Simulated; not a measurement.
# Structure relaxation, PbO₂

The start is a randomly generated symmetric cell of PbO2 (space group No. 183). The cell and all atomic positions are relaxed at zero pressure with PBE (plane waves to 420 eV, PAW, scalar-relativistic). First-step values are on the input's coarse k-mesh.

Input (later rounds restart from its end on a renewed k-mesh):
Input:
```yaml
crystal:
  lattice:
    - [4.3753377, 0, 0]
    - [-2.1876689, 3.7891536, 0]
    - [0, 0, 2.6756788]
  atoms:
    - { symbol: O, position: [0.33333333, 0.66666667, 0.70734196] }
    - { symbol: O, position: [0.66666667, 0.33333333, 0.70734196] }
    - { symbol: Pb, position: [0, 0, 0.81723981] }
basis: { ecutwfc: 420, ecutrho_ratio: 4, xc_grid: 2, fft_grid_basis: typed }
kpoints: { mp_grid: { grid: [6, 6, 9] } }
hamiltonian:
  xc: pbe
  dispersion: none
  pseudopotentials: { kind: paw }
scf: { occupations: { method: fermi_dirac, width: 0.05 } }
relax: { f_tol: 0.01, max_steps: 100, cell: { stress_tol: 0.02 } }
output: { forces: true, stress: true }
```

- Outcome = The space group stays P6mm (No. 183) (the run could not lower it), with 3 atoms in the primitive cell
- Energy released = 0.52 eV/atom
- Volume change = -3.9 %, from 14.79 to 14.22 Å³/atom
- Shortest distances (start → end) = The closest pairs of elements (up to four, under 3.6 Å), start → end: O–O 2.53 → 2.21 Å; O–Pb 2.54 → 2.69 Å; Pb–Pb 2.68 → 3.37 Å
- Optimiser moves = 40

Relaxed structure:

```cif
data_O2Pb
_chemical_formula_sum 'O2 Pb1'
_space_group_name_H-M_alt 'P6mm'
_space_group_IT_number 183
_space_group_name_Hall 'P 6 -2'
_cell_length_a 3.82355
_cell_length_b 3.82355
_cell_length_c 3.36849
_cell_angle_alpha 90.000
_cell_angle_beta 90.000
_cell_angle_gamma 120.000
loop_
_atom_site_label
_atom_site_type_symbol
_atom_site_symmetry_multiplicity
_atom_site_Wyckoff_symbol
_atom_site_fract_x
_atom_site_fract_y
_atom_site_fract_z
_atom_site_occupancy
O1 O 2 b 0.33333 0.66667 0.40838 1
Pb1 Pb 1 a 0.00000 0.00000 0.95131 1
```

Final values are on a 14×14×14 k-mesh of the relaxed cell. No spin polarisation in the result.

The run could not lose the symmetry of its start: the end is stationary, and may be a saddle point rather than a minimum.

The relaxed structure here is a generated cell of PbO2: the first start was made by a random draw of sites in a space group, and the end was not matched to a known phase here, so it may be hypothetical. Known forms of PbO2 include space group No. 136.
